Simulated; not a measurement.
Here is the system:

hypothetical Se (diamond)

```
Se
1.0
    0.00000     6.22274     6.22274
    3.11137     0.00000     3.11137
    3.11137     3.11137     0.00000
Se
4
Cartesian
  1.55568   1.55568   1.55568
  1.55568   4.66705   4.66705
  0.00000   0.00000   0.00000
  3.11137   6.22274   3.11137
```

A phonon eigenvector at L = (0.5, 0.0, 0.0) is frozen into this cell: atom i moves by Q times the vector below, so Q is the largest atomic displacement, in Å. The cell is held. (q is in reciprocal vectors of the primitive cell; the cell shown is doubled to hold the pattern.)

```json
[
 {"atom": "Se1", "x": "0.577", "y": "-0.577", "z": "-0.577"},
 {"atom": "Se2", "x": "-0.577", "y": "0.577", "z": "0.577"},
 {"atom": "Se3", "x": "-0.577", "y": "0.577", "z": "0.577"},
 {"atom": "Se4", "x": "0.577", "y": "-0.577", "z": "-0.577"}
]
```

Computed with PBEsol (plane waves to 420 eV, PAW, scalar-relativistic). k mesh 13×13×13 (Γ-centred), Fermi-Dirac smearing 0.05 eV. The energy includes the smearing's −TS. With partly filled bands, energies and forces of such displacements shift with the k mesh and the smearing. Se was placed on the diamond prototype; in this space group it isn't among the measured cells at hand, so it is a hypothetical phase, unless it forms under other conditions. Se was relaxed with its symmetry unable to fall. The zero of ΔE is the undisplaced structure.

The scan covers Q from -0.180 to 0.180 Å in 13 points.

Task: Is this a single well or a double well?

Result: A single well with its minimum at or next to zero displacement. This holds along this mode only: other phonons of the structure, at Γ and at L, are imaginary, so it is a saddle point and not a stable phase.

Task: Which space group does the distorted structure have?

Result: R-3m (No. 166), lowered from Fd-3m.

Task: What is the energy change at Q = 0.180 Å?

Result: 159 meV/cell.

Task: What harmonic wavenumber does the curvature at Q = 0 give?

Result: 98 cm⁻¹.

(For displaced atoms, the force is minus the slope of the energy, and its curvature is a force constant, which sets phonon frequencies.)
